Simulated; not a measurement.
A starting guess for SnMo2C:

```xyz
8
Lattice="3.0804 0.0000 0.0000 -1.5402 2.6677 0.0000 0.0000 0.0000 13.8079" Properties=species:S:1:pos:R:3 pbc="T T T"
Sn     0.0000     1.7785    10.3559
Sn     1.5402     0.8892     3.4520
Mo     0.0000     1.7785     1.1875
Mo     1.5402     0.8892     8.0914
Mo     1.5402     0.8892    12.6204
Mo     0.0000     1.7785     5.7164
C      0.0000     0.0000     0.0000
C      0.0000     0.0000     6.9039
```

**Question.** What pressure and largest force component does the unnamed program at the r²SCAN level (PAW) find here?

**Answer.** 4.2 GPa and 1.23 eV/Å.

**Question.** Cell and atoms are relaxed under the start's symmetry. What changes?

**Answer.** The volume grows by 3.7 % and the energy changes by -41 meV/atom; space group P6_3/mmc. Structure at the end of this first relaxation, on a coarse k-mesh:
```xyz
8
Lattice="3.1829 0.0000 0.0000 -1.5915 2.7565 0.0000 0.0000 0.0000 13.4134" Properties=species:S:1:pos:R:3 pbc="T T T"
Sn     0.0000     1.8377    10.0600
Sn     1.5915     0.9188     3.3533
Mo     0.0000     1.8377     1.0880
Mo     1.5915     0.9188     7.7947
Mo     1.5915     0.9188    12.3253
Mo     0.0000     1.8377     5.6187
C      0.0000     0.0000     0.0000
C      0.0000     0.0000     6.7067
```

The start of the workflow was typed in or built on a structure type; neither database checked (COD, Materials Project) lists it. Whether it is the stable phase at ambient conditions was not checked. The r²SCAN relaxation kept the symmetry of its start; its stability against distortions is not shown here. The run is not spin-polarised. Spin–orbit coupling is left out wherever it is not named.

Potentials: the earlier of the program's two PAW sets. The files were generated under PBE; for other functionals the program regenerates the frozen cores, and for LDA and PBEsol the local potential too.
